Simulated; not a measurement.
**Does relaxation matter for the field gradients of SiC with Nb replacing Si?**

Start: a supercell of SiC (space group P6_3mc) built from a COD entry (the entry's cell lengths or inner coordinates differ somewhat from later room-temperature determinations), with all atoms left at the host's positions.

Space group P3m1 (No. 156); a = 6.1900, c = 15.1700 Å, γ = 120.00°.

```
site  Wyckoff  site symmetry       x       y       z
  Nb       1a            3m.  0.0000  0.0000  0.1250
 Si2       3d            .m.  0.0000  0.5000  0.1250
 Si5       1a            3m.  0.0000  0.0000  0.6250
 Si6       3d            .m.  0.0000  0.5000  0.6250
 Si9       3d            .m.  0.1667  0.3333  0.2917
Si11       1c            3m.  0.6667  0.3333  0.2917
Si13       3d            .m.  0.3333  0.1667  0.7917
Si14       1b            3m.  0.3333  0.6667  0.7917
Si17       3d            .m.  0.1667  0.3333  0.9583
Si19       1c            3m.  0.6667  0.3333  0.9583
Si21       3d            .m.  0.3333  0.1667  0.4583
Si22       1b            3m.  0.3333  0.6667  0.4583
 C25       1a            3m.  0.0000  0.0000  0.0000
 C26       3d            .m.  0.0000  0.5000  0.0000
 C29       1a            3m.  0.0000  0.0000  0.5000
 C30       3d            .m.  0.0000  0.5000  0.5000
 C33       3d            .m.  0.1667  0.3333  0.1667
 C35       1c            3m.  0.6667  0.3333  0.1667
 C37       3d            .m.  0.3333  0.1667  0.6667
 C38       1b            3m.  0.3333  0.6667  0.6667
 C41       3d            .m.  0.1667  0.3333  0.8333
 C43       1c            3m.  0.6667  0.3333  0.8333
 C45       3d            .m.  0.3333  0.1667  0.3333
 C46       1b            3m.  0.3333  0.6667  0.3333
```

One atom of each set is listed.

Computed with an electronic-structure code: DFT, PBE, plane waves and PAW, scalar-relativistic, 420 eV cutoff, Γ-centred 4×4×2 k-points, Fermi–Dirac smearing 0.01 eV, cell charge +1.

The largest force at the start is 4.3 eV/Å. Relaxing the ions at fixed cell moves them by 0.143 Å at most (atom 25, C) and 0.047 Å rms.

```tsv
site	moved (Å)	first shell before	first shell after	V_zz before (10²¹ V/m²)	η before
Nb	0.024	4 C at 1.90 Å	4 C at 2.02 Å	-0.80	0.00
Si2	0.019	4 C at 1.90 Å	4 C at 1.88–1.89 Å	1.53	0.77
Si9	0.072	4 C at 1.90 Å	4 C at 1.88–1.91 Å	1.93	0.01
Si11	0.021	4 C at 1.90 Å	4 C at 1.89–1.92 Å	0.71	0.00
Si17	0.065	4 C at 1.90 Å	4 C at 1.87–1.90 Å	1.63	0.51
C25	0.143	3 Si at 1.90 Å, 1 Nb at 1.90 Å	3 Si at 1.90 Å, 1 Nb at 2.02 Å	-1.73	0.00
C26	0.014	4 Si at 1.90 Å	4 Si at 1.89–1.90 Å	-0.32	0.96
C33	0.117	3 Si at 1.90 Å, 1 Nb at 1.90 Å	3 Si at 1.88–1.91 Å, 1 Nb at 2.02 Å	-1.35	0.23
C38	0.018	4 Si at 1.90 Å	4 Si at 1.88–1.89 Å	0.28	0.00
C41	0.031	4 Si at 1.90 Å	4 Si at 1.87–1.90 Å	0.35	0.16
```

Task: How do the gradients change?

Result: 

```csv
site,V_zz after,η after,change of V_zz
Nb,-2.91,0.00,-2.11
Si2,1.70,0.20,+0.17
Si9,2.23,0.09,+0.30
Si11,1.08,0.00,+0.37
Si17,1.56,0.95,-0.07
C25,-1.47,0.00,+0.26
C26,0.40,0.29,–
C33,-1.22,0.18,+0.13
C38,0.035,0.00,-0.25
C41,0.11,0.02,-0.24
```

The largest change of V_zz along a kept axis is on Nb, from -0.80 to -2.91. Where |V_zz| stays above 0.1 and the axes keep their order, η moves most on Si2, from 0.77 to 0.20. On C26, C45 (not all in the table) the largest principal value lies along another axis in the second run, so the two V_zz can't be compared directly. The table leaves out 14 of the 24 sites, with |V_zz| up to 1.09; their tensors move by 0.24 at most along any direction. The statements above cover all sites. The host's own positions weren't relaxed first, so part of the change far from the defect can be the host's relaxation.

The defect repeats with the cell of 48 atoms, so it feels its images: sites between two images don't show the values beside a lone defect, and zeros or small values of η there can come from the images' arrangement. C and Si carry a gradient in the pure host already, so the values there aren't the defect's effect alone. A uniform background compensates the cell's charge. Without spin–orbit coupling (the program notes it for Nb) the gradients can shift by some per cent, and by up to a factor of two, as the program warns.
Before: The cell keeps the host's lattice, where the PBE pressure is 6 GPa (in a charged cell this depends on the convention for the mean potential). The neighbours have not yet relaxed around the defect (largest force 4.3 eV/Å), so the values at and beside it are those of a strained start, not of the defect in a real crystal.
After: The relaxation keeps the site symmetry 3m of the start, so the impurity can move only along its axis; a start off the site could end lower. The cell keeps the host's lattice, where the PBE pressure is 5 GPa (in a charged cell this depends on the convention for the mean potential).

Cost: of two timed runs behind this (inputs of 48 atoms), the shorter took 96 s of wall time and the longer 4.4 min, on one thread of Arm Neoverse V1. Launch command: `dft run input.yaml --threads 1 --pin off --max-ram 3072MiB --backend cpu --events-out ev --progress --plain --runs-dir out`. The machines were shared, so the times are rough. The program was a development build.
